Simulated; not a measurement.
**Zone-centre modes in Tl₂SnF₆**

Theory: DFT PBEsol, scalar-relativistic, plane waves, PAW. Settings: plane waves to 420 eV, k-mesh 6×6×6 (Γ-centred), Gaussian smearing 0.05 eV. Spin–orbit coupling is left out, which can shift energies with elements as heavy as these. No spin polarisation.

The undisturbed cell (relaxed at this level; it needn't be the usual structure):

```
CELL_PARAMETERS angstrom
6.01654 0.00000 0.00000
-3.00827 5.21048 0.00000
0.00000 0.00000 4.81800
ATOMIC_POSITIONS crystal
Tl 0.66667 0.33333 0.30805
Tl 0.33333 0.66667 0.69195
Sn 0.00000 0.00000 0.00000
F 0.84109 0.15891 0.77207
F 0.84109 0.68219 0.77207
F 0.31781 0.15891 0.77207
F 0.15891 0.84109 0.22793
F 0.15891 0.31781 0.22793
F 0.68219 0.84109 0.22793
```

Harmonic modes by finite displacements of 0.02 Å, without the LO–TO term.

**Question.** At this geometry, is the structure stable against these modes?

**Answer.** Yes: no mode is imaginary beyond 10 cm⁻¹, and only the three translations lie near zero.

**Question.** List the wavenumbers in cm⁻¹.

**Answer.** 0, 0, 0, 27, 31, 35, 43, 43, 43, 43, 56, 56, 150, 150, 157, 192, 207, 207, 215, 215, 233, 429, 429, 509, 516, 516, 534.

Cost: 1 run of about 6.4 core-minutes, on Arm Neoverse V1 (shared hosts).